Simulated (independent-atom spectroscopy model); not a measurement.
**Li₄V₃Fe₂O₁₀: electron backscattering and penetration**

Material: Li₄V₃Fe₂O₁₀, density 3.952 g/cm³ (from a DFT-relaxed cell). Monte Carlo simulation with 6000 electron tracks, free-atom Dirac elastic cross sections and the Joy-Luo stopping power; no straggling, secondaries or channelling.

Input settings:

```yaml
task: "sem"
elements: ["Li", "V", "Fe", "O"]
counts: [4, 3, 2, 10]
density: 3.952   # g/cm^3
beam_energy: [25, 30, 50]   # keV
tilt: 60   # deg
```

Beam tilt 60° from the normal.

```tsv
beam (keV)	backscatter coefficient	mean exit energy / beam energy	depth holding 99 % of tracks (nm)	median deposition depth (nm)	radius holding 90 % of exits (nm)
25	0.41	0.73	2900	790	2100
30	0.40	0.74	4100	1100	2800
50	0.41	0.74	9800	2700	6900
```

Run: 2.4 s of CPU time on 1 thread of Intel(R) Xeon(R) Processor @ 2.60GHz (shared host), peak memory 0.87 GiB.
